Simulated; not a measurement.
A starting guess for Bi$_{2}$Te$_{3}$:

```xyz
5
Lattice="5.0671 0.0000 0.0000 -2.5335 4.3882 0.0000 0.0000 0.0000 7.8953" Properties=species:S:1:pos:R:3 pbc="T T T"
Bi     0.0000     2.9255     1.9478
Bi     2.5335     1.4627     5.9475
Te     0.0000     0.0000     0.0000
Te     0.0000     2.9255     5.1082
Te     2.5335     1.4627     2.7870
```

### Question
What pressure and largest force component does r²SCAN in a plane-wave PAW code find here?

### Answer
1.8 GPa and 0.60 eV/Å.

### Question
Cell and atoms are relaxed under the start's symmetry. What changes?

### Answer
The volume grows by 5.6 % and the energy changes by -270 meV/atom; space group P-3m1. Structure at the end of this first relaxation, on a coarse k-mesh:
```xyz
5
Lattice="4.4070 0.0000 0.0000 -2.2035 3.8166 0.0000 0.0000 0.0000 11.0252" Properties=species:S:1:pos:R:3 pbc="T T T"
Bi     0.0000     2.5444     2.0563
Bi     2.2035     1.2722     8.9689
Te     0.0000     0.0000     0.0000
Te     0.0000     2.5444     7.2558
Te     2.2035     1.2722     3.7694
```

The cell is a constructed one: a structure type filled with these elements; neither database checked (COD, Materials Project) lists it. It is not the phase usual at ambient conditions (space group No. 166). The cell was relaxed with r²SCAN under the symmetry of its start; its stability against distortions is not shown here. Scalar-relativistic: spin–orbit coupling is off unless named, which matters more the heavier the elements.

Potentials: the earlier of the program's two PAW sets. The files were generated under PBE; for other functionals the program regenerates the frozen cores, and for LDA and PBEsol the local potential too.
